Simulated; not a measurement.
A starting guess for HfSi:

```yaml
crystal:
  lattice:
    - [3.24878, 0.00000, 0.00000]
    - [0.00000, 3.24878, 0.00000]
    - [0.00000, 0.00000, 3.24878]
  atoms:
    - { symbol: Hf, position: [0.00000, 0.00000, 0.00000] }
    - { symbol: Si, position: [0.50000, 0.50000, 0.50000] }
```

Problem. What pressure does the unnamed program at the PBE level (PAW) find here?

Solution. 4.9 GPa.

Problem. Cell and atoms are relaxed under the start's symmetry. What changes?

Solution. The volume grows by 3.7 % and the energy changes by -9 meV/atom; space group Pm-3m. Structure at the end of this first relaxation, on a coarse k-mesh:
```yaml
crystal:
  lattice:
    - [3.28798, 0.00000, 0.00000]
    - [0.00000, 3.28798, 0.00000]
    - [0.00000, 0.00000, 3.28798]
  atoms:
    - { symbol: Hf, position: [0.00000, 0.00000, 0.00000] }
    - { symbol: Si, position: [0.50000, 0.50000, 0.50000] }
```

A made-up cell: these elements were put on the sites of a structure type; neither database checked (COD, Materials Project) lists it. COD files the formula under space group No. 62. Whether it is the stable phase at ambient conditions was not checked. The cell was relaxed with PBE under the symmetry of its start; whether a distortion lowers the energy is not shown. The run is not spin-polarised. Spin–orbit coupling is left out wherever it is not named.

Potentials: the earlier of the program's two PAW sets.
